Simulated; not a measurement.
Input:

Input:
```yaml
crystal:
  lattice:
    - [3.9886012814, 0.0, 0.0]
    - [-1.9943006407, 3.4542300352, 0.0]
    - [0.0, 0.0, 6.5712987363]
  atoms:
    - { symbol: Ga, position: [0.3333333333, 0.6666666667, 0.9999868843] }
    - { symbol: Ga, position: [0.6666666667, 0.3333333333, 0.4999868843] }
    - { symbol: As, position: [0.3333333333, 0.6666666667, 0.3740131157] }
    - { symbol: As, position: [0.6666666667, 0.3333333333, 0.8740131157] }
kpoints:
  mp_grid: { grid: [8, 8, 4] }
basis: { xc_grid: 2 }
hamiltonian:
  xc: pbesol
  pseudopotentials: { kind: paw }
scf:
  occupations: { method: gaussian, width: 0.01 }
relax:
  f_tol: 0.002
  max_steps: 60
  cell: { stress_tol: 0.008 }
output: { eigenvalues: true }
```

Output (shortened):

```
Pseudopotential: Ga, paw, valence charge 13
Pseudopotential: As, paw, valence charge 15
Functional definition: PBEsol
Crystal: 4 atoms, lattice volume = 90.536 Å³
Basis set: ecut = 420 eV, 1761 PW (Γ), exchange–correlation on 54×54×90 points (8 copies of the dense FFT grid, shifted against one another)
Bands: 34, of which v1, the nominal top of the filled ones, is band 28 counted from 1 (27 counted from 0)
Symmetry: 12 space group operations
Space group: P63mc (ITA 186), of the structure as read, at distance tolerance 4.5e-5 Å
k-points: 30 of 256 (time reversal used)
SCF iter   1: F=—  HF=-17113.677640 eV  |F-HF|=—  |Δ(HF+E_count)|=         —  Δρ=2.99e-3  dr2=1.29e-2  ethr=1.77e-3  ⟨swp⟩=6.1  Hψ=3785  notcnv=0
preconditioner: auto → Resta (q_TF=auto, 2.518 Å⁻¹)
SCF iter   2: F=—  HF=-17113.671977 eV  |F-HF|=—  |Δ(HF+E_count)|=   5.66e-3  Δρ=1.53e-3  dr2=3.07e-3  ethr=2.31e-5  ⟨swp⟩=2.8  Hψ=2097  notcnv=0  defer=44
SCF iter   3: F=—  HF=-17113.671567 eV  |F-HF|=—  |Δ(HF+E_count)|=   4.09e-4  Δρ=5.16e-4  dr2=3.40e-4  ethr=5.49e-6  ⟨swp⟩=2.0  Hψ=1652  notcnv=0  defer=44
SCF iter   4: F=—  HF=-17113.671571 eV  |F-HF|=—  |Δ(HF+E_count)|=   3.37e-6  Δρ=2.39e-4  dr2=8.01e-5  ethr=6.06e-7  ⟨swp⟩=2.0  Hψ=1652  notcnv=0  defer=44
SCF iter   5: F=—  HF=-17113.671556 eV  |F-HF|=—  |Δ(HF+E_count)|=   1.52e-5  Δρ=1.12e-4  dr2=1.23e-5  ethr=1.43e-7  ⟨swp⟩=2.0  Hψ=1516  notcnv=0  defer=44
SCF iter   6: F=—  HF=-17113.671566 eV  |F-HF|=—  |Δ(HF+E_count)|=   1.06e-5  Δρ=1.83e-5  dr2=3.20e-7  ethr=2.20e-8  ⟨swp⟩=2.7  Hψ=1515  notcnv=0  defer=44
SCF iter   7: F=-17113.671567 eV  HF=-17113.671567 eV  |F-HF|=2.15e-8  |Δ(HF+E_count)|=   7.35e-7  Δρ=4.46e-6  dr2=2.25e-8  ethr=1.79e-10  ⟨swp⟩=8.0  Hψ=4425  notcnv=0
SCF 1 converged in 7 iterations: F = -17113.671567 eV  dr2 = 2.25e-8
relax step   1: F+E_penalty+E_count = -17113.67156702 eV  Δ(F+E_penalty+E_count) = +0.000e0 eV  max|allowed force component| = 1.015e-4 eV/Å  Δτ_max = 0.0000 Å  P = +0.006 GPa  Ω = 90.536 Å³  (7 SCF iters, dr2 threshold 1.00e-7 eV, accepted)
Crystal: 4 atoms, lattice volume = 90.543 Å³
iter 1 solved again at ethr=5.17e-10 eV; its pass at ethr=3.10e-3 eV (dr2=2.90e-7 eV) is discarded
SCF iter   1: F=—  HF=-17113.671571 eV  |F-HF|=—  |Δ(HF+E_count)|=         —  Δρ=2.48e-5  dr2=4.13e-7  ethr=5.17e-10  ⟨swp⟩=2.4  Hψ=4719  notcnv=0
preconditioner: auto → Resta (q_TF=auto, 2.518 Å⁻¹)
SCF iter   2: F=—  HF=-17113.671567 eV  |F-HF|=—  |Δ(HF+E_count)|=   4.49e-6  Δρ=1.34e-5  dr2=1.35e-7  ethr=5.17e-10  ⟨swp⟩=3.0  Hψ=1923  notcnv=0
SCF iter   3: F=—  HF=-17113.671567 eV  |F-HF|=—  |Δ(HF+E_count)|=   7.92e-9  Δρ=3.57e-6  dr2=9.43e-9  ethr=2.42e-10  ⟨swp⟩=2.0  Hψ=1559  notcnv=0
SCF iter   4: F=—  HF=-17113.671567 eV  |F-HF|=—  |Δ(HF+E_count)|=   5.35e-9  Δρ=1.19e-6  dr2=1.97e-9  ethr=2.80e-12  ⟨swp⟩=4.7  Hψ=3803  notcnv=0
SCF iter   5: F=-17113.671567 eV  HF=-17113.671567 eV  |F-HF|=1.27e-10  |Δ(HF+E_count)|=   1.68e-9  Δρ=4.17e-7  dr2=2.56e-10  ethr=2.80e-12  ⟨swp⟩=4.0  Hψ=3658  notcnv=0
SCF 2 converged in 5 iterations: F = -17113.671567 eV  dr2 = 2.56e-10
relax step   2: F+E_penalty+E_count = -17113.67156670 eV  Δ(F+E_penalty+E_count) = +3.111e-7 eV  max|allowed force component| = 9.791e-4 eV/Å  Δτ_max = 0.0002 Å  P = +0.001 GPa  Ω = 90.543 Å³  energy of the carried Pulay correction = -1.343e-6 eV  (5 SCF …
Crystal: 4 atoms, lattice volume = 90.543 Å³
iter 1 solved again at ethr=2.72e-7 eV; its pass at ethr=3.10e-3 eV (dr2=1.52e-4 eV) is discarded
SCF iter   1: F=—  HF=-17113.671571 eV  |F-HF|=—  |Δ(HF+E_count)|=         —  Δρ=1.07e-6  dr2=6.79e-10  ethr=2.72e-7  ⟨swp⟩=3.0  Hψ=6148  notcnv=0
preconditioner: auto → Resta (q_TF=auto, 2.518 Å⁻¹)
SCF iter   2: F=—  HF=-17113.671569 eV  |F-HF|=—  |Δ(HF+E_count)|=   1.95e-6  Δρ=9.30e-7  dr2=4.78e-10  ethr=1.21e-12  ⟨swp⟩=3.0  Hψ=2690  notcnv=0
SCF iter   3: F=—  HF=-17113.671569 eV  |F-HF|=—  |Δ(HF+E_count)|=  2.00e-10  Δρ=5.67e-7  dr2=1.79e-10  ethr=1.00e-12  ⟨swp⟩=3.0  Hψ=2165  notcnv=0
SCF iter   4: F=—  HF=-17113.671569 eV  |F-HF|=—  |Δ(HF+E_count)|=  4.37e-11  Δρ=2.34e-7  dr2=3.64e-11  ethr=1.00e-12  ⟨swp⟩=1.7  Hψ=1425  notcnv=0
SCF iter   5: F=—  HF=-17113.671569 eV  |F-HF|=—  |Δ(HF+E_count)|=  1.82e-11  Δρ=5.30e-8  dr2=3.83e-12  ethr=1.00e-12  ⟨swp⟩=1.0  Hψ=1020  notcnv=0
SCF iter   6: F=—  HF=-17113.671569 eV  |F-HF|=—  |Δ(HF+E_count)|=  7.28e-12  Δρ=8.58e-8  dr2=3.28e-12  ethr=1.00e-12  ⟨swp⟩=1.0  Hψ=1020  notcnv=0
SCF iter   7: F=-17113.671569 eV  HF=-17113.671569 eV  |F-HF|=3.64e-12  |Δ(HF+E_count)|=  7.28e-12  Δρ=4.03e-8  dr2=7.75e-13  ethr=1.00e-12  ⟨swp⟩=3.1  Hψ=3870  notcnv=0
SCF 3 converged in 7 iterations: F = -17113.671569 eV  dr2 = 7.75e-13
relax step   3: F+E_penalty+E_count = -17113.67156914 eV  Δ(F+E_penalty+E_count) = -2.431e-6 eV  max|allowed force component| = 9.784e-4 eV/Å  Δτ_max = 0.0000 Å  P = +0.001 GPa  Ω = 90.543 Å³  stress off target by 3.75e-3 GPa  SCF on the basis re-selected at …
basis re-selected at this cell: Δ(F+E_penalty+E_count) = -2.431e-6 eV, ΔP =  0.000 GPa vs the last step
the relaxation is at rest under the 12 symmetry operations that the run kept from its start: a minimum is not shown …
SCF converged after 7 iterations
Stability not checked: this state was not tested for a lower state beside it, because too few of the mixer's solves of this state at the end of the SCF gave a …
Free energy (F): -17113.671569 eV
Harris-Foulkes:  -17113.671569 eV  (|F-HF|=3.64e-12)
Internal energy: -17113.671569 eV  (E = F + TS)
E sigma→0 (E₀):  -17113.671569 eV
Fermi energy:    8.337291 eV
--- Per-component energies (eV) ---
  E_band       = -633.802854
  E_kinetic    = 438.779923
  E_local      = -7858.248539  (includes V_loc(G=0)·N_el)
  E_nonlocal   = -484.432897
  E_hartree    = 3953.210929
  E_xc         = -294.411856
  E_vxc        = -274.780221  (∫ρ·V_xc dr)
  E_paw        = -7485.709162  (= ΣΔE_a)
  E_vpaw       = -361.542833  (= ΣTr[D̂ρ^β])
  E_aug_tail   = -0.000216  (compensation charges beyond the density's cutoff)
  E_ewald      = -5386.518564
  E_core_change = 3.658813  (= ΣΔE_core)
  E_smearing   =  0.000000  (= −TS)
  E_closure    = 0.000000  (closes the sum)
  Σ components = -17113.671569   (vs F -17113.671569, Δ=0.00e0)
  [band-id]    e_kinetic+e_local+e_nonlocal+2·e_hartree+e_vxc+e_vpaw+e_augmentation_tail = -633.802924   (vs E_band -633.802854, Δ=-6.99e-5)
--- Forces (eV/Å), atoms counted from 1 ---
  atom   1  Ga     0.00000000     0.00000000    -0.00097843
  atom   2  Ga     0.00000000     0.00000000    -0.00097843
  atom   3  As     0.00000000     0.00000000     0.00097843
  atom   4  As     0.00000000     0.00000000     0.00097843
  max |Σ_I F_I| component: 5.10e-9 eV/Å
--- Stress (GPa, compression-positive) ---
        0.003006       0.000000       0.000000
        0.000000       0.003006       0.000000
        0.000000       0.000000      -0.003753
  P = ⅓ Tr σ = 0.0008 GPa (0.008 kbar)
--- Band table (eV; the first three rows and the last of 30) ---
  k-point 0: bands = ["-27.1416", "-27.1413", "-27.1384", "-27.1384", "-27.1379", "-27.1379", "-27.1293", "-27.1293", "-27.1287", "-27.1287", "-6.8458", "-6.7651", "-6.7617", "-6.7617", "-6.7488", "-6.7488", "-6.6927", "-6.6927", "-6.6802", "-6.6802", …
  k-point 1: bands = ["-27.1416", "-27.1414", "-27.1384", "-27.1384", "-27.1380", "-27.1380", "-27.1292", "-27.1292", "-27.1288", "-27.1288", "-6.8350", "-6.7782", "-6.7602", "-6.7602", "-6.7511", "-6.7511", "-6.6905", "-6.6905", "-6.6817", "-6.6817", …
  k-point 2: bands = ["-27.1415", "-27.1415", "-27.1382", "-27.1382", "-27.1382", "-27.1382", "-27.1290", "-27.1290", "-27.1290", "-27.1290", "-6.8076", "-6.8076", "-6.7560", "-6.7560", "-6.7560", "-6.7560", "-6.6858", "-6.6858", "-6.6858", "-6.6858", …
  k-point 29: bands = ["-27.1408", "-27.1408", "-27.1381", "-27.1381", "-27.1378", "-27.1378", "-27.1288", "-27.1288", "-27.1285", "-27.1285", "-6.8591", "-6.8591", "-6.7341", "-6.7341", "-6.7326", "-6.7326", "-6.6920", "-6.6920", "-6.6860", "-6.6860", …
--- Relaxed structure (2 steps of the walk, 2 accepted, 1 SCFs on fresh bases) ---
  F+E_penalty+E_count = -17113.67156914 eV   max|allowed force component| = 9.784e-4 eV/Å   (the final SCF, on the basis selected at the relaxed cell)
  cell:  # Å, volume = 90.5433 Å³
    - [3.9882849305339922, 0.0, 1.47035714107588e-19]
    - [-1.9941424652669961, 3.4539560673730922, 0.0]
    - [2.422442189998362e-19, 0.0, 6.572842545218144]
  atoms:
    - { symbol: Ga, position: [0.33333333333333326, 0.6666666666666665, 1.0000152146004448] }
    - { symbol: Ga, position: [0.6666666666666665, 0.33333333333333326, 0.5000152146004447] }
    - { symbol: As, position: [0.33333333333333326, 0.6666666666666665, 0.3739847853995551] }
    - { symbol: As, position: [0.6666666666666665, 0.33333333333333326, 0.8739847853995549] }
```

Cost: roughly 16 core-seconds on shared cores.

Space group P6_3mc (wurtzite). The first step of the workflow began from a Materials Project structure, measured or hypothetical; the Crystallography Open Database copy checked does not list it. It is not the phase usual at ambient conditions (space group No. 216). Symmetry was held in the PBEsol relaxation; whether a distortion lowers the energy is not shown. Scalar-relativistic: spin–orbit coupling is off unless named, which matters more the heavier the elements.

Potentials: the later of the program's two PAW sets.

The program is a plane-wave DFT code.
